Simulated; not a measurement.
The relaxed structure here is a generated cell of Ti2C: the first start was made by placing the elements on the sites of a structure type, and the end was not matched to a known phase here, so it may be hypothetical.

The end point of a relaxation of Ti₂C. All values below come from PBE (plane waves to 420 eV, PAW, scalar-relativistic).

```xyz
9
Lattice="4.8844 -2.1425 0.0000 4.8844 2.1425 0.0000 -2.1153 0.0000 5.6986" Properties=species:S:1:pos:R:3 pbc="T T T"
C      1.8449     0.0000     3.8487
C      5.8086     0.0000     1.8499
C     -1.0576     0.0000     2.8493
Ti     6.8205     0.0000     3.7221
Ti     4.8844     0.0000     0.0000
Ti     0.8330     0.0000     1.9766
Ti    -0.0447     0.0000     4.7224
Ti     7.6982     0.0000     0.9763
Ti     3.8268     0.0000     2.8493
```

Q: Find the space group and the Wyckoff positions (tolerance 0.01 Å).

A: Space group C2/m (No. 12); a = 9.769 Å, b = 4.285 Å, c = 6.079 Å, α = 90.00°, β = 110.36°, γ = 90.00°

```json
[
 {"atom": "C", "site": "4i", "symmetry": "m", "x": "0.1649", "y": "0.5000", "z": "0.3246"},
 {"atom": "C", "site": "2c", "symmetry": "2/m", "x": "0.5000", "y": "0.5000", "z": "0.5000"},
 {"atom": "Ti", "site": "4i", "symmetry": "m", "x": "0.1604", "y": "0.0000", "z": "0.3468"},
 {"atom": "Ti", "site": "2b", "symmetry": "2/m", "x": "0.0000", "y": "0.5000", "z": "0.0000"},
 {"atom": "Ti", "site": "4i", "symmetry": "m", "x": "0.3251", "y": "0.5000", "z": "0.1713"},
 {"atom": "Ti", "site": "2d", "symmetry": "2/m", "x": "0.0000", "y": "0.5000", "z": "0.5000"}
]
```

Q: Give the shortest distances between elements (the closest pairs, up to four, under 3.6 Å).

A: C–Ti 2.07 Å; Ti–Ti 2.88 Å; C–C 3.07 Å.

```yaml
volume_per_atom: 13.25 Å³
band_gap: no gap (metallic)
Density of states at the Fermi level: about 0.70 states/eV/atom (0.05 eV Fermi–Dirac broadening, 12×12×8 k-mesh)
```

No spin polarisation in the result.

It was reached from a disturbed copy of a P3₁21 (No. 152) cell, against which it lies -0.44 eV/atom.
